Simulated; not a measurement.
What a trial cell of HgI₂ relaxes into

All numbers below come from DFT PBE+D3(BJ), scalar-relativistic, plane waves, PAW. Cutoff 420 eV, Gaussian smearing, Γ-centred meshes. Cell and atoms relax first on a coarse mesh and then on a converged one. In between, the cell is made exact in the group found at 0.06 Å. The steps can't lower the symmetry of their start. No spin polarisation.

The guess for HgI₂ was made by a generator: sheets of the AuI2 type stacked in turn (I-4m2, No. 119) (elements of the layers in order: HgI2 (AuI2 type), HgI2 (AuI2 type)). A sheet's type names the database crystal that the layer was cut from.

```
CELL_PARAMETERS angstrom
-2.02885 2.02885 6.88915
2.02885 -2.02885 6.88915
2.02885 2.02885 -6.88915
ATOMIC_POSITIONS crystal
Hg 0.00000 0.00000 0.00000
I 0.62589 0.12589 0.50000
I 0.87411 0.37411 0.50000
```

Energies over the elements count from the elements' standard structures at the same level, with no fitted energy shifts. The references include crystalline Hg.

Q: Describe the relaxed structure.

A: The symmetry stays I-4m2 (No. 119). The volume per atom grows by 26.6 %, from 37.8 to 47.9 Å³. The shortest distance goes from 2.67 Å (Hg–I) to 2.83 Å (Hg–I). The energy falls by about 0.17 eV/atom (the start's value is from the coarse mesh). Conventional cell: a = 4.343 Å, c = 15.223 Å. Around Hg lie 4 I at 2.83 Å; I has 2 Hg at 2.83 Å.

```cif
data_structure
_symmetry_space_group_name_H-M 'P 1'
_symmetry_Int_Tables_number 1
_cell_length_a 8.2078
_cell_length_b 8.2078
_cell_length_c 8.2078
_cell_angle_alpha 149.315
_cell_angle_beta 149.315
_cell_angle_gamma 43.948
_cell_volume 143.59
loop_
_atom_site_label
_atom_site_type_symbol
_atom_site_fract_x
_atom_site_fract_y
_atom_site_fract_z
_atom_site_occupancy
Hg1 Hg 0.00000 0.00000 0.00000 1
I1 I 0.61970 0.11970 0.50000 1
I2 I 0.88030 0.38030 0.50000 1
```

Q: How does it come out in energy, and is it a metal?

A:

| Quantity | Value |
| --- | --- |
| Energy over the elements | −0.219 eV/atom |
| Gap on the 10×10×10 mesh of the 3-atom cell | 1.43 eV |

The last run used Gaussian smearing of 0.02 eV. Spin–orbit coupling, which can matter for Hg and I, is left out. Kohn–Sham gaps at this level usually fall short of measured ones. The missing spin–orbit coupling can work the other way here. A structure relaxed within its symmetry needn't be a true minimum. In all, the 3 runs took 5 min on 1 thread of Arm Neoverse V1, with other jobs on the host. Another cell of HgI2 relaxed alike, in P-4m2, lies 41 meV/atom lower, so this cell isn't the stable form at this level.
